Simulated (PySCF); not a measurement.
A molecule has these computed properties:

dipole moment (ωB97X/def2-TZVPD, PySCF; gas phase, geometry r2SCAN-D4/def2-TZVP): 1.13 D
dipole moment (B3LYP/def2-TZVPD, PySCF; gas phase, geometry B3LYP-D3(BJ)/def2-TZVP): 1.06 D
mean static polarisability (PBE/def2-TZVPD, PySCF; gas phase, geometry r2SCAN-D4/def2-TZVP): 29.8 bohr³
dipole moment (M06-2X/def2-TZVPD, PySCF; gas phase, geometry r2SCAN-D4/def2-TZVP): 1.14 D
dipole moment (PBE/def2-TZVPD, PySCF; gas phase, geometry r2SCAN-D4/def2-TZVP): 0.96 D
mean static polarisability (M06-2X/def2-TZVPD, PySCF; gas phase, geometry r2SCAN-D4/def2-TZVP): 28.6 bohr³
mean static polarisability (ωB97X/def2-TZVPD, PySCF; gas phase, geometry r2SCAN-D4/def2-TZVP): 28.4 bohr³
mean static polarisability (B3LYP/def2-TZVPD, PySCF; gas phase, geometry B3LYP-D3(BJ)/def2-TZVP): 29.1 bohr³

Task: Identify it.
(A) BeBrCl (SMILES [Cl][Be][Br])
(B) CCl2F+ (SMILES F[C](Cl)Cl, charge +1)
(C) BCl2+ (SMILES Cl[B]Cl, charge +1)
(D) CH2Cl (SMILES [CH2]Cl, multiplicity 2)

Result: D, CH2Cl (SMILES [CH2]Cl, multiplicity 2). The others differ: BCl2+ (SMILES Cl[B]Cl, charge +1) has mean static polarisability 34.2 bohr³ (M06-2X/def2-TZVPD, PySCF; gas phase, geometry PBE-D3(BJ)/def2-TZVP) and mean static polarisability 35.2 bohr³ (PBE/def2-TZVPD, PySCF; gas phase, geometry B3LYP-D3(BJ)/def2-TZVP); BeBrCl (SMILES [Cl][Be][Br]) has dipole moment 0.13 D (B3LYP/def2-TZVPD, PySCF; gas phase, geometry r2SCAN-D4/def2-TZVP) and mean static polarisability 50.3 bohr³ (B3LYP/def2-TZVPD, PySCF; gas phase, geometry r2SCAN-D4/def2-TZVP); CCl2F+ (SMILES F[C](Cl)Cl, charge +1) has mean static polarisability 37.6 bohr³ (B3LYP/def2-TZVPD, PySCF; gas phase, geometry B3LYP-D3(BJ)/def2-SVP) and mean static polarisability 38.3 bohr³ (PBE/def2-TZVPD, PySCF; gas phase, geometry B3LYP-D3(BJ)/def2-SVP).
